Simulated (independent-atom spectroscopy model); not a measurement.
## X-ray reflectivity of Pd / Pt / PbS / Ir / SiO₂

Model calculation of the specular X-ray reflectivity by Parratt recursion with Névot-Croce roughness and Henke factors; no beam divergence or background; θ is the grazing angle of incidence, not 2θ. Photon energy 17479.3 eV; layers from the top.

| layer | density (g/cm³) | thickness (nm) | roughness of its top (nm) |
| --- | --- | --- | --- |
| Pd | 11.35 | 5.4 | 0.11 |
| Pt | 19.45 | 14.7 | 0.45 |
| PbS | 7.38 | 6.11 | 0.46 |
| Ir | 19.87 | 5.35 | 0.32 |
| SiO₂ | 2.2 | substrate | 0.7 |

```tsv
θ (°)	log₁₀ R
0.06	-0.01
0.07	-0.01
0.08	-0.01
0.09	-0.01
0.1	-0.01
0.11	-0.01
0.12	-0.02
0.13	-0.02
0.14	-0.02
0.15	-0.02
0.16	-0.03
0.17	-0.03
0.18	-0.04
0.19	-0.04
0.2	-0.05
0.21	-0.07
0.22	-0.09
0.23	-0.13
0.24	-0.19
0.25	-0.30
0.26	-0.55
0.27	-1.12
0.28	-3.43
0.29	-1.83
0.3	-1.75
0.31	-1.74
0.32	-1.49
0.33	-1.49
0.34	-1.84
0.35	-2.30
0.36	-1.78
0.37	-1.53
0.38	-1.58
0.39	-1.93
0.4	-2.54
0.41	-2.09
0.42	-1.71
0.43	-1.58
0.44	-1.63
0.45	-1.80
0.46	-2.06
0.47	-2.35
0.48	-2.63
0.49	-2.84
0.5	-2.66
0.51	-2.32
0.52	-2.10
0.53	-2.03
0.54	-2.11
0.55	-2.35
0.56	-2.82
0.57	-3.11
0.58	-2.71
0.59	-2.48
0.6	-2.47
0.61	-2.65
0.62	-3.10
0.63	-3.91
0.64	-3.43
0.65	-3.05
```

The reflectivity stays below one half from 0.25° on. Away from its ends the grid shows 6 minima deeper than 0.02 in log₁₀ R, and log₁₀ R is -3.0 at 0.65°.
